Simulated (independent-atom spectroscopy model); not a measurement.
X-ray reflectivity of CdTe / Si

Model calculation of the specular X-ray reflectivity by Parratt recursion with Névot-Croce roughness and Henke factors; no beam divergence or background; θ is the grazing angle of incidence, not 2θ. Photon energy 17479.3 eV; layers from the top.

| layer | density (g/cm³) | thickness (nm) | roughness of its top (nm) |
| --- | --- | --- | --- |
| CdTe | 5.61 | 44.3 | 0.27 |
| Si | 2.33 | substrate | 0.73 |

```tsv
θ (°)	log₁₀ R
0.06	-0.01
0.07	-0.01
0.08	-0.02
0.09	-0.02
0.1	-0.03
0.11	-0.03
0.12	-0.04
0.13	-0.06
0.14	-0.11
0.15	-0.74
0.16	-0.60
0.17	-1.45
0.18	-1.00
0.19	-1.24
0.2	-1.93
0.21	-1.42
0.22	-1.50
0.23	-2.16
0.24	-1.99
0.25	-1.74
0.26	-1.99
0.27	-2.61
0.28	-2.22
0.29	-2.05
0.3	-2.32
0.31	-2.87
0.32	-2.51
0.33	-2.32
0.34	-2.54
0.35	-3.06
0.36	-2.82
0.37	-2.57
0.38	-2.71
0.39	-3.17
0.4	-3.14
0.41	-2.83
0.42	-2.86
0.43	-3.22
0.44	-3.44
0.45	-3.10
0.46	-3.02
0.47	-3.25
0.48	-3.62
0.49	-3.40
0.5	-3.21
0.51	-3.32
0.52	-3.67
0.53	-3.69
0.54	-3.43
0.55	-3.42
0.56	-3.67
0.57	-3.90
0.58	-3.68
0.59	-3.56
0.6	-3.69
0.61	-3.98
0.62	-3.94
0.63	-3.75
0.64	-3.76
0.65	-3.99
```

The reflectivity stays below one half from 0.15° on. Away from its ends the grid shows 13 minima deeper than 0.02 in log₁₀ R, and log₁₀ R is -4.0 at 0.65°.
